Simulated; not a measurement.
CSi$_{2}$:
```xyz
6
Lattice="4.2135 0.0000 0.0000 0.0000 4.2135 0.0000 0.0000 0.0000 31.0000" Properties=species:S:1:pos:R:3 pbc="T T F"
C      0.0000     0.0000    15.5000
C      2.1067     2.1067    15.5000
Si     0.8882     2.9949    16.6271
Si     3.3253     1.2185    16.6271
Si     2.9949     3.3253    14.3729
Si     1.2185     0.8882    14.3729
```
The layer is periodic in x and y and isolated along z.

Relaxed with PBE.

All from the unnamed program at the PBE level (PAW), unless another level is named. Give the electronic character.

metallic.

Predict the work function.

5.22 eV.

Space group P-42_1m (buckled pentagonal (penta-graphene)-type). The layer was typed in or built on a layer type; whether it exists free-standing was not checked. Symmetry was held in the PBE relaxation; its stability against distortions is not shown here.

Potentials: the later of the program's two PAW sets.
